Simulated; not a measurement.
NbCuN2:
```
NbCuN2
1.0
    1.57249     0.90788     5.78161
   -1.57249     0.90788     5.78161
    0.00000    -1.81575     5.78161
Nb Cu N
1 1 2
Direct
  0.50000   0.50000   0.50000
  0.00000   0.00000   0.00000
  0.10574   0.10574   0.10574
  0.89426   0.89426   0.89426
```

Relaxed with r²SCAN. Special points in fractions of this cell's reciprocal vectors: Γ (0.000, 0.000, 0.000); T (0.500, 0.500, 0.500); H2 (0.817, 0.183, 0.500); H0 (0.500, -0.183, 0.183); L (0.500, 0.000, 0.000); S0 (0.342, -0.342, 0.000); S2 (0.658, 0.000, 0.342); F (0.500, 0.000, 0.500).

Q: List the band energies nearest the valence-band maximum at these points for r²SCAN with spin–orbit coupling in a plane-wave PAW code.

A: In eV from the valence-band maximum; about four levels below and three above (degenerate sets whole), none deeper than 8.9 eV; points with the same levels are listed once.

```tsv
k	below	above
Γ	-1.17 -1.17 -1.12 -1.12	0.84 0.84 0.86 0.86
T	-0.08 -0.08 0.00 0.00	0.79 0.79 0.80 0.80
H2	-1.00 -1.00 -0.59 -0.59	1.18 1.18 2.76 2.76
L	-0.60 -0.60 -0.34 -0.34	0.41 0.41 2.69 2.69
S0	-0.95 -0.95 -0.59 -0.59	1.16 1.16 2.82 2.82
F	-1.58 -1.58 -0.86 -0.86	1.19 1.19 2.69 2.69
```

Space group R-3m. The start of the workflow was typed in or built on a structure type; neither database checked (COD, Materials Project) lists it. Whether it is the stable phase at ambient conditions was not checked. Symmetry was held in the r²SCAN relaxation; whether a distortion lowers the energy is not shown. The workflow began spin-polarised and lost its moments.

Potentials: the earlier of the program's two PAW sets. The files were generated under PBE; for other functionals the program regenerates the frozen cores, and for LDA and PBEsol the local potential too.
